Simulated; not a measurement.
An ordered 4-atom cell of Mg2TeS on the rocksalt lattice (P4/mmm), relaxed with r2SCAN: 6 runs in a plane-wave code, each a calculation of independent-particle optics. Space group P4/mmm (No. 123), tetragonal; conventional cell a = 3.988 Å, c = 5.592 Å, 22.23 Å³ an atom. S has 6 Mg at 2.80–2.82 Å; Mg has 2 S at 2.80 Å and 4 Te at 2.82 Å; Te has 6 Mg at 2.80–2.82 Å; Mg has 2 Te at 2.80 Å and 4 S at 2.82 Å. The calculation is spin-unpolarised, and the structure need not be a phase that has been made.

```xyz
4
Lattice="3.9881 0.0000 0.0000 0.0000 3.9881 0.0000 0.0000 0.0000 5.5918" Properties=species:S:1:pos:R:3 pbc="T T T"
S     0.0000    0.0000    0.0000
Mg    0.0000    0.0000    2.7959
Te    1.9941    1.9941    2.7959
Mg    1.9941    1.9941    0.0000
```

On meshes this coarse, single peaks can be features of the mesh. No local fields, no excitons; the zone sum runs over the cells of the mesh, and ε∞ includes the bands left out of the spectrum. Up to four peaks are listed, those above 15 % of the tallest and inside the complete range; the four can differ from row to row. Rows marked drawn have settings drawn at random (some not listed).

```tsv
functional	k mesh	broadening (eV)	scissors (eV)	range (eV)	settings	direct gap on the mesh before scissors (eV)	ε∞ xx	ε∞ yy	ε∞ zz	complete up to (eV)	tallest peaks of mean ε₂ (eV)
PBE	6×6×4	0.1	0.00	0–12	chosen	1.26	7.67	7.67	7.60	12.0	4.65 6.10 7.15
r2SCAN	6×6×4	0.1	0.00	0–12	chosen	1.85	6.44	6.44	6.36	12.0	5.25 6.75 7.70
PBEsol	6×6×4	0.25	1.50	0–20	drawn	1.22	6.32	6.32	6.26	20.0	6.10 7.60
PBE	6×6×4	0.15	0.60	2–30	drawn	1.26	6.99	6.99	6.92	30.0	5.25 6.70
```

Q: Estimate from these rows what the further settings give.
```json
{"functional": "r2SCAN", "k mesh": "4×4×2", "broadening (eV)": "0.05", "scissors (eV)": "0.00", "range (eV)": "0.5–15", "settings": "drawn"}
{"functional": "PBE", "k mesh": "6×6×4", "broadening (eV)": "0.1", "scissors (eV)": "0.78 (to HSE06)", "range (eV)": "0–12", "settings": "chosen"}
```

A:

| functional | k mesh | broadening (eV) | scissors (eV) | range (eV) | settings | direct gap on the mesh before scissors (eV) | ε∞ xx | ε∞ yy | ε∞ zz | complete up to (eV) | tallest peaks of mean ε₂ (eV) |
| --- | --- | --- | --- | --- | --- | --- | --- | --- | --- | --- | --- |
| r2SCAN | 4×4×2 | 0.05 | 0.00 | 0.5–15 | drawn | 1.85 | 6.45 | 6.45 | 6.37 | 15.0 | 5.30 6.70 |
| PBE | 6×6×4 | 0.1 | 0.78 (to HSE06) | 0–12 | chosen | 1.26 | 6.80 | 6.80 | 6.73 | 12.0 | 5.40 6.90 7.90 |

The fundamental gap is indirect (0.99 eV with PBE on 6×6×4); the table holds the direct one.

Spin-orbit coupling is left out, which matters wherever the heavy atoms make up the band edges.

Cost: 6 timed runs behind this (inputs of 4 atoms) took 16 to 34 s of wall time each (median 25 s), on 4 threads of Arm Neoverse V1. Launch command: `dft run input.yaml --threads 4 --pin off --max-ram 3686MiB --backend cpu --events-out ev --progress --plain --runs-dir out`. The hosts were shared, so the times are rough. The program was a development build.
